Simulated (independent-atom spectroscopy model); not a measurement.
X-ray reflectivity of Au / GaAs

Simulated: specular X-ray reflectivity by Parratt recursion with Névot-Croce roughness and Henke factors; no beam divergence or background; θ is the grazing angle of incidence, not 2θ. Photon energy 8047.8 eV; layers from the top.

```csv
layer,density (g/cm³),thickness (nm),roughness of its top (nm)
Au,18.34,30.9,0.42
GaAs,5.32,substrate,0.17
```

(θ (°), log₁₀ R): (0.080, -0.01), (0.110, -0.02), (0.140, -0.02), (0.170, -0.03), (0.200, -0.04), (0.230, -0.04), (0.260, -0.05), (0.290, -0.06), (0.320, -0.07), (0.350, -0.08), (0.380, -0.09), (0.410, -0.10), (0.440, -0.13), (0.470, -0.16), (0.500, -0.21), (0.530, -0.31), (0.560, -0.54), (0.590, -0.75), (0.620, -1.00), (0.650, -1.02), (0.680, -1.36), (0.710, -1.40), (0.740, -1.34), (0.770, -1.69), (0.800, -1.86), (0.830, -1.62), (0.860, -1.75), (0.890, -2.25), (0.920, -2.09), (0.950, -1.88), (0.980, -2.09), (1.010, -2.66), (1.040, -2.36), (1.070, -2.13), (1.100, -2.32), (1.130, -2.95), (1.160, -2.70), (1.190, -2.37), (1.220, -2.47), (1.250, -3.06), (1.280, -3.14), (1.310, -2.64), (1.340, -2.61), (1.370, -3.04), (1.400, -3.70), (1.430, -2.97), (1.460, -2.77), (1.490, -3.01), (1.520, -3.86), (1.550, -3.46), (1.580, -3.00), (1.610, -3.04), (1.640, -3.57), (1.670, -4.26), (1.700, -3.34), (1.730, -3.15), (1.760, -3.40), (1.790, -4.45), (1.820, -3.89), (1.850, -3.37)

The reflectivity stays below one half from 0.53° on. Away from its ends the grid shows 10 minima deeper than 0.02 in log₁₀ R, and log₁₀ R is -3.4 at 1.85°.
